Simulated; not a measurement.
TiGe4 and its competing phases

Level of theory: DFT PBE, scalar-relativistic, plane waves, PAW. Settings: cutoff 420 eV, Γ-centred meshes spaced at most about 0.3 Å⁻¹, and about 0.25 Å⁻¹ or finer for metals (2π included), Gaussian smearing. No spin polarisation.

The zero of energy is the elements' standard structures at the same level; no fitted shifts are applied.

These are static total energies at zero pressure.

The competitors are the elements and 6 reference phases of this chemical system (from databases or known types: Ti3Ge, Ti5Ge3, Ti5Ge4, Ti6Ge5, TiGe, TiGe2), relaxed at the same level; other known phases may be missing.

The candidate was reached from: EuGa4 type (I4/mmm).

```
Ti Ge
1.0
    -1.81112    1.81112    7.35254
     1.81112   -1.81112    7.35254
     1.81112    1.81112   -7.35254
Ti Ge
1 4
Direct
  0.00000 0.00000 0.00000
  0.58569 0.58569 0.00000
  0.75000 0.25000 0.50000
  0.25000 0.75000 0.50000
  0.41431 0.41431 0.00000
```

The lowest competing mixture at this composition:

| phase | space group | source | share of atoms | ΔE_f (eV/atom) |
| --- | --- | --- | --- | --- |
| Ge | - | element | 0.4000 | -0.0032 |
| TiGe2 | Fddd (No. 70) | COD | 0.6000 | -0.424 |

The lowest database cell of Ge (-0.0032) lies slightly below the reference, hence the non-zero entry.

Q: What are the hull's energy here, the candidate's formation energy and its margin?

A: The hull lies at -0.256 eV/atom, the weighted sum of the last column. The candidate has 0.215 eV/atom, which is 0.47 eV/atom above it. The candidate matches no cell in the subsets of the Crystallography Open Database and the Materials Project at hand. A phase this far over the hull is unlikely to be made. 
